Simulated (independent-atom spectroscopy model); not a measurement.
# X-ray reflectivity of LiF / GaN / Si

Simulated: specular X-ray reflectivity by Parratt recursion with Névot-Croce roughness and Henke factors; no beam divergence or background; θ is the grazing angle of incidence, not 2θ. Photon energy 8047.8 eV; layers from the top.

```
layer  density (g/cm³)  thickness (nm)  roughness of its top (nm)
  LiF             2.46            9.55                       0.27
  GaN             6.06            21.4                       0.58
   Si             2.33       substrate                       0.98
```

| θ (°) | log₁₀ R |
| --- | --- |
| 0.08 | 0.00 |
| 0.11 | 0.00 |
| 0.14 | 0.00 |
| 0.17 | -0.01 |
| 0.2 | -0.01 |
| 0.23 | -0.01 |
| 0.26 | -0.02 |
| 0.29 | -0.05 |
| 0.32 | -0.14 |
| 0.35 | -0.45 |
| 0.38 | -1.25 |
| 0.41 | -1.97 |
| 0.44 | -1.21 |
| 0.47 | -1.24 |
| 0.5 | -1.70 |
| 0.53 | -2.42 |
| 0.56 | -1.99 |
| 0.59 | -1.87 |
| 0.62 | -2.13 |
| 0.65 | -2.84 |
| 0.68 | -5.21 |
| 0.71 | -3.50 |
| 0.74 | -3.60 |
| 0.77 | -3.37 |
| 0.8 | -2.94 |
| 0.83 | -2.84 |
| 0.86 | -3.03 |
| 0.89 | -3.39 |
| 0.92 | -3.26 |
| 0.95 | -3.01 |
| 0.98 | -2.99 |
| 1.01 | -3.21 |
| 1.04 | -3.67 |
| 1.07 | -4.06 |
| 1.1 | -3.95 |
| 1.13 | -4.05 |
| 1.16 | -4.57 |
| 1.19 | -4.92 |
| 1.22 | -4.34 |
| 1.25 | -4.20 |
| 1.28 | -4.29 |
| 1.31 | -4.25 |
| 1.34 | -4.02 |
| 1.37 | -3.89 |
| 1.4 | -3.92 |
| 1.43 | -4.08 |
| 1.46 | -4.28 |
| 1.49 | -4.38 |
| 1.52 | -4.44 |
| 1.55 | -4.63 |
| 1.58 | -5.08 |
| 1.61 | -5.92 |
| 1.64 | -5.66 |
| 1.67 | -5.33 |
| 1.7 | -5.21 |
| 1.73 | -5.03 |
| 1.76 | -4.83 |
| 1.79 | -4.71 |
| 1.82 | -4.70 |
| 1.85 | -4.75 |

The reflectivity stays below one half from 0.35° on. Away from its ends the grid shows 9 minima deeper than 0.02 in log₁₀ R, and log₁₀ R is -4.8 at 1.85°.
